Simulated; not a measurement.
**Electric field gradients in AlBN$_{2}$**

Level of theory: DFT PBE+D3(BJ), scalar-relativistic, plane waves, PAW. Settings: 420 eV plane-wave cutoff, Γ-centred 12×12×6 mesh, fixed occupations. No spin polarisation.

Equilibrium structure at this level:
```yaml
crystal:
  lattice:
    - [2.92663, 0.00000, 0.00000]
    - [-1.46331, 2.53454, 0.00000]
    - [0.00000, 0.00000, 4.78403]
  atoms:
    - { symbol: Al, position: [0.33333, 0.66667, 0.50000] }
    - { symbol: B, position: [0.00000, 0.00000, 0.00000] }
    - { symbol: N, position: [0.00000, 0.00000, 0.50000] }
    - { symbol: N, position: [0.33333, 0.66667, 0.00000] }
```

The cell was built by swapping an element in a database structure (itself possibly hypothetical) and relaxing; it need not be the stable form of this composition.

Give V_zz (10²¹ V/m²) and the asymmetry η at each distinct site.

## Answers

| atom | V_zz | η |
| --- | --- | --- |
| Al (atom 1) | 11.05 | 0.00 |
| B (atom 2) | 1.78 | 0.00 |
| N (atom 3) | 3.28 | 0.00 |
| N (atom 4) | -6.84 | 0.00 |

Timing: the run behind this (4 atoms in its input, 2 SCF iterations) took 7.2 s of wall time on one thread (processor not recorded). The program was a development build.
